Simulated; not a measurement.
TaSe2:
```xyz
3
Lattice="1.7080 0.9861 6.4167 -1.7080 0.9861 6.4167 0.0000 -1.9722 6.4167" Properties=species:S:1:pos:R:3 pbc="T T T"
Ta     0.0000     0.0000     0.0008
Se     0.0000     0.0000     4.7489
Se     0.0000     0.0000     8.0902
```

Relaxed with PBEsol. Special points in fractions of this cell's reciprocal vectors: Γ (0.000, 0.000, 0.000); T (0.500, 0.500, 0.500); H2 (0.818, 0.182, 0.500); H0 (0.500, -0.182, 0.182); L (0.500, 0.000, 0.000); S0 (0.341, -0.341, 0.000); S2 (0.659, 0.000, 0.341); F (0.500, 0.000, 0.500).

Q: List the band energies nearest the Fermi level at these points for the unnamed program at the PBEsol level (PAW).

A: In eV from the Fermi level; about four levels below and three above (degenerate sets whole), none deeper than 8.9 eV; points with the same levels are listed once.

| k | below | above |
|---|---|---|
| Γ | -1.88 -1.88 -0.83 -0.83 -0.14 | 0.27 3.24 3.24 |
| T | -1.92 -1.92 -0.76 -0.76 | 1.29 3.31 3.31 |
| H2 | -3.88 -3.39 -2.85 -1.72 | 0.68 2.31 3.56 |
| L | -2.58 -1.30 -0.70 -0.44 | 3.34 3.48 4.18 |
| S0 | -3.93 -3.41 -2.79 -1.76 | 0.71 2.28 3.58 |
| F | -2.43 -1.95 -1.00 -0.34 | 3.29 3.59 3.91 |

Space group R3m. The workflow started from a Materials Project entry (that database holds measured and hypothetical structures alike); the Crystallography Open Database copy checked does not list it. COD files the formula under space group No. 2, 42, 166, 186, 194, so this cell is another polymorph or a model. Whether it is the stable phase at ambient conditions was not checked. The PBEsol relaxation kept the symmetry of its start; of distortions, only those at the zone centre were tested. The workflow began spin-polarised and lost its moments. The cell computed holds one magnetic atom, so no antiferromagnetic order was within reach. A crystal of weakly bound layers computed without a dispersion correction: the cell and the soft elastic constants depend strongly on that. Spin–orbit coupling is left out wherever it is not named.

Potentials: the later of the program's two PAW sets.
